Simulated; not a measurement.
**La2In8Ir: gradients before and after relaxing the atoms**

Start: a refined structure from the COD, atoms as given.

```cif
data_La2In8Ir
_symmetry_space_group_name_H-M 'P4/mmm'
_symmetry_Int_Tables_number 123
_cell_length_a 4.7060
_cell_length_b 4.7060
_cell_length_c 12.3120
_cell_angle_alpha 90.000
_cell_angle_beta 90.000
_cell_angle_gamma 90.000
loop_
_atom_site_label
_atom_site_type_symbol
_atom_site_symmetry_multiplicity
_atom_site_Wyckoff_symbol
_atom_site_fract_x
_atom_site_fract_y
_atom_site_fract_z
La La 2 g 0.0000 0.0000 0.8053
In3 In 2 f 0.5000 0.0000 0.0000
In5 In 4 i 0.0000 0.5000 0.6184
In9 In 2 h 0.5000 0.5000 0.8037
Ir Ir 1 b 0.0000 0.0000 0.5000
```

One atom of each set is listed.

The numbers come from a DFT calculation (PBE, plane waves and PAW, scalar-relativistic, 420 eV cutoff, Γ-centred 7×7×3 k-points, Fermi–Dirac smearing 0.05 eV).

The largest force at the start is 0.19 eV/Å. Relaxing the ions at fixed cell moves them by 0.053 Å at most (atom 9, In) and 0.026 Å rms.

| site | moved (Å) | first shell before | first shell after | V_zz before (10²¹ V/m²) | η before |
| --- | --- | --- | --- | --- | --- |
| La | 0.004 | 12 In at 3.29–3.36 Å, 1 Ir at 3.76 Å | 12 In at 3.28–3.36 Å, 1 Ir at 3.76 Å | -0.22 | 0.00 |
| In3 | 0.000 | 8 In at 3.33–3.37 Å, 4 La at 3.36 Å | 8 In at 3.33–3.34 Å, 4 La at 3.36 Å | 11.42 | 0.17 |
| In5 | 0.020 | 2 Ir at 2.77 Å, 7 In at 2.91–3.33 Å, 2 La at 3.29 Å | 2 Ir at 2.78 Å, 7 In at 2.95–3.33 Å, 2 La at 3.28 Å | 22.6 | 0.37 |
| In9 | 0.053 | 8 In at 3.28–3.37 Å, 4 La at 3.33 Å | 8 In at 3.30–3.34 Å, 4 La at 3.33 Å | 8.73 | 0.00 |
| Ir | 0.000 | 8 In at 2.77 Å | 8 In at 2.78 Å | -1.45 | 0.00 |

Problem. What are V_zz and η after the relaxation?

Solution. 

```tsv
site	V_zz after	η after	change of V_zz
La	-0.32	0.00	-0.10
In3	11.19	0.10	-0.23
In5	22.3	0.37	-0.30
In9	8.67	0.00	-0.06
Ir	-1.64	0.00	-0.19
```

The largest change of V_zz is on In5, from 22.6 to 22.3. The whole tensor moves most on In3, by 0.56 along its most changed direction. In per cent, |V_zz| changes by -2 to -1 on In (all sites that start above 2).

With no gap above 0.1 eV, as in a metal, the gradients can converge slowly in k. Spin–orbit coupling is left out, which by the program's warning shifts gradients at and beside heavy atoms such as Ir by some per cent, and by up to a factor of two.

Run times: of two timed runs behind this (inputs of 11 atoms), the shorter needed 43 s of wall time and the longer 2.1 min, on one thread of Arm Neoverse V1. Launch command: `dft run input.yaml --threads 1 --pin off --max-ram 3072MiB --backend cpu --events-out ev --progress --plain --runs-dir out`. The hosts were shared with other jobs. The program was a development build.
